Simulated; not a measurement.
CoGe:
```yaml
crystal:
  lattice:
    - [5.86925, 1.87753, 0.00000]
    - [-5.86925, 1.87753, 0.00000]
    - [-0.80338, 0.00000, 4.86079]
  atoms:
    - { symbol: Co, position: [0.00000, 0.00000, 0.00000] }
    - { symbol: Co, position: [0.00000, 0.00000, 0.50000] }
    - { symbol: Co, position: [0.80411, 0.19589, 0.67446] }
    - { symbol: Co, position: [0.19589, 0.80411, 0.32554] }
    - { symbol: Ge, position: [0.81694, 0.18306, 0.18228] }
    - { symbol: Ge, position: [0.18306, 0.81694, 0.81772] }
    - { symbol: Ge, position: [0.56958, 0.43042, 0.28040] }
    - { symbol: Ge, position: [0.43042, 0.56958, 0.71960] }
```

Relaxed with PBE. Special points in fractions of this cell's reciprocal vectors: Γ (0.000, 0.000, 0.000); C (0.276, 0.276, 0.000); C2 (-0.276, 0.724, 0.000); Y2 (-0.500, 0.500, 0.000); M2 (-0.500, 0.500, 0.500); D (-0.266, 0.734, 0.500); D2 (0.266, 0.266, 0.500); A (0.000, 0.000, 0.500); L2 (0.000, 0.500, 0.500); V2 (0.000, 0.500, 0.000).

### Question
List the band energies nearest the Fermi level at these points for the unnamed program at the PBE level (PAW).

### Answer
In eV from the Fermi level; about four levels below and three above (degenerate sets whole), none deeper than 8.9 eV; points with the same levels are listed once.

```json
[
 {"k": "Γ", "below": "-0.83 -0.47 -0.46 -0.17", "above": "0.57 0.92 0.94"},
 {"k": "C", "below": "-0.56 -0.54 -0.47 -0.47", "above": "0.58 1.53 1.58"},
 {"k": "Y2", "below": "-0.47 -0.40 -0.35 -0.24", "above": "0.43 1.23 2.06"},
 {"k": "M2", "below": "-1.00 -0.90 -0.74 -0.41", "above": "0.32 0.90 1.18"},
 {"k": "D", "below": "-0.59 -0.54 -0.53 -0.06", "above": "1.12 1.13 2.56"},
 {"k": "A", "below": "-0.89 -0.78 -0.70 -0.42", "above": "0.11 0.64 1.61"},
 {"k": "L2", "below": "-0.64 -0.52 -0.47 -0.09", "above": "0.84 1.40 2.43"},
 {"k": "V2", "below": "-0.65 -0.56 -0.48 -0.47", "above": "0.55 1.40 1.84"}
]
```

Space group C2/m. The workflow started from a Materials Project entry (that database holds measured and hypothetical structures alike); the Crystallography Open Database copy checked does not list it. Whether it is the stable phase at ambient conditions was not checked. The PBE relaxation kept the symmetry of its start; its stability against distortions is not shown here. The run is not spin-polarised. Scalar-relativistic: spin–orbit coupling is off unless named, which matters more the heavier the elements.

Potentials: the later of the program's two PAW sets.
